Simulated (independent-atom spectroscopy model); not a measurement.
## X-ray reflectivity of Si₃N₄ / V / ZrN / GaAs

Simulated: specular X-ray reflectivity by Parratt recursion with Névot-Croce roughness and Henke factors; no beam divergence or background; θ is the grazing angle of incidence, not 2θ. Photon energy 17479.3 eV; layers from the top.

```
layer  density (g/cm³)  thickness (nm)  roughness of its top (nm)
Si₃N₄             2.78            7.37                       0.26
    V             5.61            5.95                       0.25
  ZrN             6.52            48.1                       0.51
 GaAs             5.32       substrate                       0.32
```

(θ (°), log₁₀ R): (0.060, 0.00), (0.070, 0.00), (0.080, 0.00), (0.090, -0.01), (0.100, -0.01), (0.110, -0.01), (0.120, -0.01), (0.130, -0.02), (0.140, -0.04), (0.150, -0.09), (0.160, -1.35), (0.170, -1.98), (0.180, -1.90), (0.190, -2.35), (0.200, -2.35), (0.210, -2.02), (0.220, -2.57), (0.230, -1.99), (0.240, -2.21), (0.250, -2.24), (0.260, -2.01), (0.270, -2.28), (0.280, -2.21), (0.290, -2.11), (0.300, -2.37), (0.310, -2.35), (0.320, -2.29), (0.330, -2.57), (0.340, -2.65), (0.350, -2.59), (0.360, -2.90), (0.370, -3.17), (0.380, -3.07), (0.390, -3.43), (0.400, -4.28), (0.410, -3.94), (0.420, -4.45), (0.430, -4.46), (0.440, -4.27), (0.450, -4.71), (0.460, -3.77), (0.470, -3.65), (0.480, -3.92), (0.490, -3.62), (0.500, -3.45), (0.510, -3.65), (0.520, -3.62), (0.530, -3.41), (0.540, -3.53), (0.550, -3.67), (0.560, -3.48), (0.570, -3.52), (0.580, -3.74), (0.590, -3.66), (0.600, -3.61), (0.610, -3.86), (0.620, -3.97), (0.630, -3.86), (0.640, -4.07), (0.650, -4.50)

The reflectivity stays below one half from 0.16° on. Away from its ends the grid shows 16 minima deeper than 0.02 in log₁₀ R, and log₁₀ R is -4.5 at 0.65°. Above the critical angle this step would barely resolve the fastest fringes.
